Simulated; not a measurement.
Te$_{2}$Pt:
```xyz
3
Lattice="4.0480 0.0000 0.0000 -2.0240 3.5056 0.0000 0.0000 0.0000 5.4964" Properties=species:S:1:pos:R:3 pbc="T T T"
Te     2.0240     1.1685     4.1310
Te     0.0000     2.3371     1.3655
Pt     0.0000     0.0000     0.0000
```

Relaxed with r²SCAN. Special points in fractions of this cell's reciprocal vectors: Γ (0.000, 0.000, 0.000); M (0.500, 0.000, 0.000); K (0.333, 0.333, 0.000); A (0.000, 0.000, 0.500); L (0.500, 0.000, 0.500); H (0.333, 0.333, 0.500).

List the band energies nearest the Fermi level at these points for r²SCAN (plane waves, PAW).

In eV from the Fermi level; about four levels below and three above (degenerate sets whole), none deeper than 8.9 eV; points with the same levels are listed once.

```json
[
 {"k": "Γ", "below": "-4.04 -4.04 -2.94 -0.64 -0.64", "above": "1.07 1.20 1.20"},
 {"k": "M", "below": "-3.67 -3.54 -3.36 -3.06", "above": "0.23 2.27 3.82"},
 {"k": "K", "below": "-2.07 -2.07 -0.21 -0.21", "above": "2.84 6.93 8.21 8.21"},
 {"k": "A", "below": "-2.41 -1.67 -1.13 -1.13", "above": "2.10 2.10 4.35"},
 {"k": "L", "below": "-3.68 -3.48 -2.63 -1.07", "above": "0.67 1.39 3.90"},
 {"k": "H", "below": "-3.99 -3.80 -2.86 -2.86", "above": "2.05 2.05 5.73"}
]
```

Space group P-3m1. The cell was relaxed with r²SCAN under the symmetry of its start. No spin polarisation was allowed. A crystal of weakly bound layers computed without a dispersion correction: the cell and the soft elastic constants depend strongly on that. Scalar-relativistic: spin–orbit coupling is off unless named, which matters more the heavier the elements.

Potentials: the later of the program's two PAW sets.
